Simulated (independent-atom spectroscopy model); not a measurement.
Angle-resolved photoemission from 0.5 nm Ti on MgO

Simulated: angle-resolved photoelectron peak ratio of a uniform film on a substrate, with effective attenuation lengths from TPP-2M inelastic mean free paths (nominal band gaps) corrected for elastic scattering by the single-scattering albedo, Dirac-Hartree-Slater cross sections, magic-angle geometry in the dipole approximation. Angles are from the surface normal. Film Ti (4.08 g/cm³) on MgO (3.58 g/cm³), photon energy 1253.6 eV, peaks Ti 2p3/2 (film) and O 1s (substrate).

Attenuation lengths: 1.53 nm for the film peak in the film, 1.40 nm for the substrate peak in the film and 1.59 nm in the substrate.

The ratio is R = R∞·[1 − exp(−d/(L_f cos θ))]/exp(−d/(L_s cos θ)), with L_f and L_s the first two lengths and R∞ = 1.647 the ratio of the bulk signals, which holds the third.

```tsv
emission angle (°)	film/substrate ratio
0	0.656
10	0.668
20	0.707
30	0.781
40	0.911
45	1.01
50	1.14
55	1.33
```
